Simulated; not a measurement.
**InAu3, vacancy hop by nudged elastic band**

Run with:

```bash
dft run input.yaml --threads 4 --pin off --max-ram 8192MiB --backend cpu --events-out ev --progress --plain --runs-dir out
```

The input file (plane waves):

```yaml
crystal:
  lattice:
    - [5.904234, 0.0, 0.0]
    - [0.0, 9.557126, 0.0]
    - [0.0, 0.0, 5.203459]
  atoms:
    - { symbol: Au, position: [0.00278244, 0.2523493, 0.6620281] }
    - { symbol: Au, position: [0.49610682, 0.001105, 0.32805575] }
    - { symbol: In, position: [0.00068109, -0.00093588, 0.33533828] }
    - { symbol: In, position: [0.49663465, 0.25138396, 0.66904244] }
    - { symbol: Au, position: [0.25335602, 0.00313896, 0.82770523] }
    - { symbol: Au, position: [0.74134779, 0.24977066, 0.1640109] }
    - { symbol: Au, position: [0.25508207, 0.24913226, 0.16223672] }
    - { symbol: Au, position: [-0.00330123, 0.74955958, 0.66903294] }
    - { symbol: Au, position: [0.49790073, 0.49768582, 0.32783668] }
    - { symbol: In, position: [-0.00030143, 0.50049831, 0.32544449] }
    - { symbol: In, position: [0.50845287, 0.74959983, 0.66364347] }
    - { symbol: Au, position: [0.24666073, 0.503292, 0.83124819] }
    - { symbol: Au, position: [0.74784668, 0.49908944, 0.83781954] }
    - { symbol: Au, position: [0.75131206, 0.74731655, 0.17340885] }
    - { symbol: Au, position: [0.25113485, 0.75372751, 0.16244137] }
kpoints:
  mp_grid: { grid: [3, 2, 3] }
magnetization:
  spin_polarized: false
scf:
  occupations: { method: fermi_dirac, width: 0.1 }
hamiltonian:
  pseudopotentials: { kind: paw }
  xc: pbe
basis:
  ecutwfc: 420
neb:
  images: 3
  relax_end_points: true
  climbing: true
  f_tol: 0.1
  max_iterations: 40
  order_check: false
  final_atoms:
    - { symbol: Au, position: [0.00278244, 0.2523493, 0.6620281] }
    - { symbol: Au, position: [0.49610682, 0.001105, 0.32805575] }
    - { symbol: In, position: [0.00068109, -0.00093588, 0.33533828] }
    - { symbol: In, position: [0.49663465, 0.25138396, 0.66904244] }
    - { symbol: Au, position: [0.25335602, 0.00313896, 0.82770523] }
    - { symbol: Au, position: [0.74134779, 0.24977066, 0.1640109] }
    - { symbol: Au, position: [0.25508207, 0.24913226, 0.16223672] }
    - { symbol: Au, position: [-0.25192371, 0.9995777, 0.83297087] }
    - { symbol: Au, position: [0.49790073, 0.49768582, 0.32783668] }
    - { symbol: In, position: [-0.00030143, 0.50049831, 0.32544449] }
    - { symbol: In, position: [0.50845287, 0.74959983, 0.66364347] }
    - { symbol: Au, position: [0.24666073, 0.503292, 0.83124819] }
    - { symbol: Au, position: [0.74784668, 0.49908944, 0.83781954] }
    - { symbol: Au, position: [0.75131206, 0.74731655, 0.17340885] }
    - { symbol: Au, position: [0.25113485, 0.75372751, 0.16244137] }
```

Origin of the cell: a database entry, scaled a little.

The cell is 1×2×1 cells of InAu3 with one Au taken out; atom 8 (Au) hops into the empty site, 2.93 Å away before the end points are relaxed. All atoms were shaken by about 0.02 Å first.

Output (shortened):

```
SCF iter   1: F=—  HF=-167035.488381 eV  Δρ=2.83e-3  dr2=2.14e-2  defer=88
SCF iter   2: F=—  HF=-167035.495616 eV  Δρ=1.30e-3  dr2=8.33e-3  defer=94
SCF iter   3: F=—  HF=-167035.493834 eV  Δρ=4.83e-4  dr2=1.35e-3  defer=94
SCF iter   4: F=—  HF=-167035.493544 eV  Δρ=1.19e-4  dr2=5.93e-5  defer=94
SCF iter   5: F=—  HF=-167035.493449 eV  Δρ=2.58e-5  dr2=2.87e-6  defer=94
SCF iter   6: F=—  HF=-167035.493450 eV  Δρ=8.72e-6  dr2=3.78e-7  defer=94
SCF iter   7: F=-167035.493450 eV  HF=-167035.493450 eV  Δρ=3.42e-6  dr2=5.29e-8
NEB iter   1: max|band force component| = 1.934e0 eV/Å  barrier→ = 1.3967 eV  barrier← = 1.3356 eV  Δτ_max = 0.2000 Å  (41 SCF iters)
NEB iter   2: max|band force component| = 4.466e-1 eV/Å  barrier→ = 0.5642 eV  barrier← = 0.5031 eV  CI = image 2  Δτ_max = 0.0630 Å  (25 SCF iters)
NEB iter   3: max|band force component| = 1.743e-1 eV/Å  barrier→ = 0.4868 eV  barrier← = 0.4256 eV  CI = image 2  Δτ_max = 0.0585 Å  (22 SCF iters)
NEB iter   4: max|band force component| = 6.414e-2 eV/Å  barrier→ = 0.4532 eV  barrier← = 0.3921 eV  CI = image 2  Δτ_max = 0.0358 Å  (22 SCF iters)
NEB iter   5: max|band force component| = 5.657e-2 eV/Å  barrier→ = 0.4456 eV  barrier← = 0.3844 eV  CI = image 2  Δτ_max = 0.0296 Å  (8 SCF iters)
NEB iter   6: max|band force component| = 1.093e-1 eV/Å  barrier→ = 0.4425 eV  barrier← = 0.3814 eV  CI = image 2  Δτ_max = 0.0365 Å  (8 SCF iters)
NEB iter   7: max|band force component| = 3.592e-2 eV/Å  barrier→ = 0.4419 eV  barrier← = 0.3808 eV  CI = image 2  Δτ_max = 0.0000 Å  (21 SCF iters)
--- NEB band (5 images, 7 band iterations, 147 SCF iterations, 48 more in tests of the images' electronic states and relaxations of end points) ---
  forward barrier  = 0.441935 eV
  backward barrier = 0.380808 eV
  lagrangian_above_aufbau_ev (what the smearing adds, to first order; not taken off the barriers): saddle image -0.087269 eV, end points -0.090838 and -0.099939 eV
  climbing image's point = of an order that was not read
  energies are F+E_penalty+E_count in eV, relative to image 0
  image     s (Å)  Δ vs image 0  max|band force component| (eV/Å)
      0    0.0000      0.000000                                 —
      1    0.8414      0.214107                          3.592e-2
  *   2    1.6824      0.441935                          4.417e-3
      3    2.4517      0.253646                          2.578e-2
      4    3.2214      0.061127                                 —
```

The converged band:

```
image  path over all atoms (Å)  ΔF (eV)   Au x     y  z (Å)
    0                     0.00    0.000  -0.01  7.21   3.44
    1                     0.84    0.214  -0.41  7.73   3.63
    2                     1.68    0.442  -0.79  8.43   3.82
    3                     2.45    0.254  -1.13  9.05   4.06
    4                     3.22    0.061  -1.46  9.51   4.34
```

Relaxed start, forces in eV/Å:

```xyz
15
Lattice="5.904 0.000 0.000 0.000 9.557 0.000 0.000 0.000 5.203" Properties=species:S:1:pos:R:3:forces:R:3 pbc="T T T" image=0
Au   -0.014    2.351    3.440    0.008    0.002   -0.002
Au    2.972    0.005    1.715   -0.001    0.000   -0.001
In   -0.064    0.004    1.745    0.001    0.002    0.006
In    3.009    2.275    3.466    0.000    0.001    0.000
Au    1.439    0.004    4.351    0.002    0.001   -0.003
Au    4.438    2.313    0.764   -0.007   -0.005    0.001
Au    1.470    2.378    0.842   -0.003   -0.001   -0.001
Au   -0.013    7.214    3.440    0.007   -0.002   -0.001
Au    2.933    4.783    1.823   -0.005   -0.001    0.003
In   -0.033    4.783    1.743    0.003    0.001    0.001
In    3.010    7.291    3.466    0.001    0.000    0.001
Au    1.501    4.783    4.354   -0.001   -0.001    0.001
Au    4.413    4.783    4.395    0.009    0.000   -0.005
Au    4.439    7.252    0.764   -0.007    0.004    0.000
Au    1.472    7.188    0.842   -0.006    0.000    0.000
```

Highest image (2), forces in eV/Å:

```xyz
15
Lattice="5.904 0.000 0.000 0.000 9.557 0.000 0.000 0.000 5.203" Properties=species:S:1:pos:R:3:forces:R:3 pbc="T T T" image=2
Au    0.064    2.268    3.434   -0.001    0.000   -0.003
Au    3.063   -0.015    1.842   -0.001    0.002   -0.003
In    0.023    0.035    1.478    0.001   -0.001    0.000
In    3.112    2.358    3.468   -0.001    0.000    0.002
Au    1.728    0.051    4.404    0.002   -0.004   -0.002
Au    4.526    2.398    0.763    0.003    0.002    0.003
Au    1.566    2.396    0.904    0.004   -0.001   -0.002
Au   -0.786    8.434    3.818    0.000    0.000    0.000
Au    2.900    4.778    1.777   -0.003    0.001    0.000
In   -0.045    4.858    1.870   -0.001    0.001    0.001
In    2.659    7.122    3.405    0.004    0.002    0.001
Au    1.395    4.734    4.374   -0.001   -0.002   -0.003
Au    4.390    4.879    4.373   -0.001   -0.001    0.002
Au    4.329    7.134    0.941   -0.003    0.004    0.003
Au    1.315    7.172    0.725   -0.001   -0.004    0.001
```

Relaxed end, forces in eV/Å:

```xyz
15
Lattice="5.904 0.000 0.000 0.000 9.557 0.000 0.000 0.000 5.203" Properties=species:S:1:pos:R:3:forces:R:3 pbc="T T T" image=4
Au   -0.002    2.394    3.409    0.005    0.000    0.000
Au    2.950   -0.044    1.738   -0.001   -0.008    0.002
In   -0.002   -0.086    1.807    0.002    0.002    0.002
In    2.950    2.394    3.444   -0.003    0.000   -0.002
Au    1.455   -0.049    4.335    0.003    0.003    0.002
Au    4.448    2.393    0.831   -0.002    0.001    0.001
Au    1.454    2.394    0.829    0.000   -0.001    0.001
Au   -1.460    9.510    4.335    0.001    0.002    0.001
Au    2.951    4.831    1.739   -0.001    0.009    0.000
In   -0.001    4.873    1.807    0.002   -0.001    0.003
In    2.954    7.172    3.454   -0.004   -0.001   -0.003
Au    1.455    4.837    4.334    0.003   -0.003    0.003
Au    4.444    4.834    4.336    0.001   -0.002    0.000
Au    4.481    7.172    0.801   -0.007   -0.001   -0.004
Au    1.425    7.172    0.803    0.003    0.000   -0.007
```

Barrier of this path: 0.44 eV forwards, 0.38 eV backwards, after 7 band iterations.

Caveats: no moments, though an odd count or open d shells may carry them; no spin-orbit coupling, though heavy elements are present; the k mesh is coarse if the cell is a metal; a small cell with a neutral vacancy and no spin, whose shape can make like sites unlike; the cell is held at a rescaled volume, and strain moves barriers; the hop was drawn among near neighbours and need not be the easiest path; few images and a loose tolerance, and neither the top nor the ends were tested for their order.

Time: 7.9 min on 4 threads of Arm Neoverse V1 (shared host), peak memory 2.3 GiB, from the program's own first density.
